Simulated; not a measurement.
**Is this MgCd3S4 stable against decomposition?**

The calculation used DFT PBE, scalar-relativistic, plane waves, PAW. Settings: cutoff 420 eV, Γ-centred meshes spaced at most about 0.3 Å⁻¹ (2π included), Gaussian smearing. No spin polarisation.

Formation energies are uncorrected and refer to the elements' standard structures at the same level.

These are static total energies at zero pressure. The reference form of S is held partly by dispersion forces, which this level lacks.

The competitors are the elements and 11 reference phases of this chemical system (from databases or known types, among them CdS, Mg2Cd, Mg3Cd, Mg5Cd, MgCd, MgCd2, MgCd3, MgCdS2), relaxed at the same level; other known phases may be missing.

The candidate was reached from: Mg and Cd ordered on rock salt sites.

```
CELL_PARAMETERS angstrom
-2.71814 2.71814 5.44820
2.71814 -2.71814 5.44820
2.71814 2.71814 -5.44820
ATOMIC_POSITIONS crystal
Mg 0.00000 0.00000 0.00000
Cd 0.50000 0.50000 0.00000
Cd 0.75000 0.25000 0.50000
Cd 0.25000 0.75000 0.50000
S 0.75826 0.75826 0.00000
S 0.24174 0.24174 0.00000
S 0.50000 0.00000 0.50000
S 0.00000 0.50000 0.50000
```

Problem. Into what would it decompose?

Solution. Its formation energy is -0.738 eV/atom. The lowest competing mixture at this composition is this:

```json
{"phase": "CdS", "space group": "P6_3mc (No. 186)", "source": "COD", "share of atoms": "0.7500", "ΔE_f (eV/atom)": "-0.660"}
{"phase": "MgS", "space group": "Fm-3m (No. 225)", "source": "textbook type", "share of atoms": "0.2500", "ΔE_f (eV/atom)": "-1.444"}
```

The mixture lies at -0.856 eV/atom, and the candidate lies 118 meV/atom above it. The candidate matches no cell in the subsets of the Crystallography Open Database and the Materials Project at hand. It is metastable at best. Whether it is a true minimum wasn't tested by phonons.
